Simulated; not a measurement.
## Relaxing ScIr

Theory: DFT PBEsol, scalar-relativistic, plane waves, PAW. Run with 420 eV cutoff, 14×14×14 k-mesh, Gaussian smearing of 0.10 eV, no spin polarisation.

What was changed in ScPt: Pt → Ir on all its sites, cell and atoms relaxed.

Spin–orbit coupling is left out, which can shift energies with elements as heavy as these.

Command:

```bash
dft run input.yaml --threads 1 --pin off --max-ram 2560MiB --backend cpu --events-out ev --progress --plain --runs-dir out
```

Input:

```yaml
crystal:
  lattice:
    - [3.1914455442, 0.0, 0.0]
    - [0.0, 3.1914455442, 0.0]
    - [0.0, 0.0, 3.1914455442]
  atoms:
    - { symbol: Sc, position: [0.5, 0.5, 0.5] }
    - { symbol: Ir, position: [0.0, 0.0, 0.0] }
basis:
  ecutwfc: 420
kpoints:
  mp_grid: { grid: [14, 14, 14] }
hamiltonian:
  xc: pbesol
scf:
  occupations: { method: gaussian, width: 0.1 }
output:
  forces: true
  stress: true
  eigenvalues: true
relax:
  adjacent_minimum: "off"
  f_tol: 0.01
  max_steps: 60
  cell: { stress_tol: 0.1 }
```

F is the free energy. Steps run on the plane waves of an earlier cell, but the last one, and at times one on the way, on a freshly chosen basis, so a repeated geometry can differ a little in energy.

Steps:

```
step F − F(1) (eV) largest force component (eV/Å) V (Å³/atom) P (GPa)
   1         0.0000                           0.000       16.253    -0.44
   2         0.0001                           0.000       16.154     0.68
   3        -0.0001                           0.000       16.214     0.00
   4        -0.0001                           0.000       16.214     0.00
```

Relaxed structure:

```xyz
2
Lattice="3.1889 0.0000 0.0000 0.0000 3.1889 0.0000 0.0000 0.0000 3.1889" Properties=species:S:1:pos:R:3 pbc="T T T"
Sc    1.5944    1.5944    1.5944
Ir    0.0000    0.0000    0.0000
```

It takes space group Pm-3m (No. 221, cubic). The conventional cell has a = 3.189 Å, b = 3.189 Å, c = 3.189 Å, α = 90.00°, β = 90.00°, γ = 90.00°. Sc (site symmetry m-3m) is surrounded by 8 Ir at 2.76 Å. Ir (site symmetry m-3m) has 8 Sc at 2.76 Å as nearest neighbours.

The run converged. Time: 18 s on 1 thread of Arm Neoverse V1, on a shared host, peak memory 0.37 GiB.